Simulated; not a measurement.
ZrCl4:
```xyz
10
Lattice="6.1440 0.0000 0.0000 0.0000 7.1468 0.0000 -1.9956 0.0000 5.7380" Properties=species:S:1:pos:R:3 pbc="T T T"
Zr    -1.4967     5.9393     4.3035
Zr    -0.4989     1.2075     1.4345
Cl     4.5098     2.6658     0.0546
Cl    -0.3615     4.4810     5.6834
Cl     0.6364     2.6658     2.8144
Cl     3.5120     4.4810     2.9236
Cl     0.4517     6.3563     2.8459
Cl     3.6967     0.7905     2.8922
Cl     4.6945     6.3563     0.0232
Cl    -0.5461     0.7905     5.7149
```

Relaxed with LDA.

Give the optical modes at the zone centre with their infrared activity from DFPT, LDA in a plane-wave PAW code.

Transverse frequencies, without the LO–TO term; a row sums one degenerate level.

```
ω (cm⁻¹)  degeneracy  IR ((D/Å)²/amu)     activity  symmetry
--------  ----------  ---------------  -----------  --------
44                 1             0.00  IR-inactive        Bg
49                 1             0.28           IR        Bu
78                 1             0.00  IR-inactive        Bg
79                 1             0.00  IR-inactive        Ag
83                 1             0.01           IR        Au
89                 1             1.13           IR        Bu
90                 1             0.00  IR-inactive        Bg
92                 1             0.00  IR-inactive        Ag
105                1             0.00  IR-inactive        Bg
115                1             2.77           IR        Bu
119                1             0.60           IR        Au
128                1             0.00  IR-inactive        Ag
134                1             0.00  IR-inactive        Ag
140                1             0.00  IR-inactive        Bg
149                1             0.10           IR        Au
197                1             4.58           IR        Bu
211                1             0.00  IR-inactive        Bg
228                1             0.00  IR-inactive        Ag
229                1             1.72           IR        Au
287                1             0.00  IR-inactive        Ag
292                1            14.12           IR        Bu
295                1             5.57           IR        Au
311                1             0.00  IR-inactive        Bg
383                1             8.42           IR        Au
395                1             0.00  IR-inactive        Bg
397                1            12.48           IR        Bu
404                1             0.00  IR-inactive        Ag
```

How high does the top mode go among those that the LO–TO term moves?

418 cm⁻¹ for q along x, 412 cm⁻¹ for q along y, 422 cm⁻¹ for q along z.

Space group P2/c. The first step of the workflow began from a Materials Project structure, measured or hypothetical; the Crystallography Open Database files this formula in space group No. 13, but the cells were not matched. Whether it is the stable phase at ambient conditions was not checked. Symmetry was held in the LDA relaxation; whether a distortion lowers the energy is not shown. The run is not spin-polarised. A crystal of weakly bound chains computed without a dispersion correction: the cell and the soft elastic constants depend strongly on that.

Potentials: the earlier of the program's two PAW sets. The files were generated under PBE; for other functionals the program regenerates the frozen cores, and for LDA and PBEsol the local potential too.
